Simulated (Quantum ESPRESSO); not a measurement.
```xyz
6
Lattice="4.7654 0.0000 0.0000 0.0000 4.7654 0.0000 0.0000 0.0000 3.2695" Properties=species:S:1:pos:R:3 pbc="T T T"
Hf     0.0000     0.0000     0.0000
Hf     2.3827     2.3827     1.6348
O      0.9241     3.8413     1.6348
O      3.8413     0.9241     1.6348
O      3.3068     3.3068     0.0000
O      1.4586     1.4586     0.0000
```
The cell was made here from a computed Materials Project entry: strained by +2 % along the unique axis and by -1 % across it, atoms relaxed (PBE without dispersion, pw.x of a modified build of Quantum ESPRESSO, symmetry kept). The parent is HfO2 in P4₂/mnm; whether this form has been observed was not checked. Stability against distortions was not tested. The run has no spin polarisation.

A lattice sum over point charges, one formal value an element (Hf +4, O -2), with no Sternheimer factor, costs far less than a self-consistent run. Taken along the main axis of each site's self-consistent tensor, it gives:

```json
[
 {"site": "Hf (atoms 1, 2)", "V along that axis, point charges (a.u.)": "0.023"},
 {"site": "O (atoms 3, 4, 5, 6)", "V along that axis, point charges (a.u.)": "-0.156"}
]
```

Task: How do the values of PBE PAW (JTH datasets; density from pw.x of Quantum ESPRESSO, gradients reconstructed from it by a script) compare?

Result: 
```tsv
site	Vzz, PAW (a.u.)	PAW over point charges
Hf	2.151	95
O	-0.149	1.0
```
  Cores are frozen. Against all-electron runs on small test molecules, this scheme's |Vzz| missed by −2 to +6 % on O. Hf had no test against all-electron runs. Spin–orbit coupling is left out, a limit on Hf.
